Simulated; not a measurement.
In plane-wave PAW r²SCAN, SiO2 in the tetragonal phase (P4_32_12; Pearson symbol tP36) relaxes to a = 7.529 Å, c = 8.638 Å. Si on 4a has 4 nearest neighbours from 1.61 Å (tetrahedral); Si on 8b has 4 nearest neighbours from 1.61 Å (tetrahedral); O on 8b has 2 nearest neighbours from 1.61 Å (bent); O on 8b has 2 nearest neighbours from 1.61 Å (bent). Against the elements it lies at -2.98 eV/atom, with no fitted shifts.

The Kohn–Sham gap is 6.36 eV (indirect). The valence maximum lies at X and the conduction minimum at Γ. HSE06 on the same cell gives 7.57 eV. Electrons at the band edge weigh 0.53 mₑ (isotropic).

Bader charges are Si +3.37, O -1.69 to -1.68 e.

The workflow started from a Materials Project entry (that database holds measured and hypothetical structures alike); the Crystallography Open Database files this formula in space group No. 96, but the cells were not matched. It is not the phase usual at ambient conditions (space group No. 92, 152, 154). The r²SCAN relaxation kept the symmetry of its start; whether a distortion lowers the energy is not shown. The references are the lowest solids computed at this level, not always the standard phases (solids in place of the gases).

Potentials: the earlier of the program's two PAW sets. The files were generated under PBE; for other functionals the program regenerates the frozen cores, and for LDA and PBEsol the local potential too.
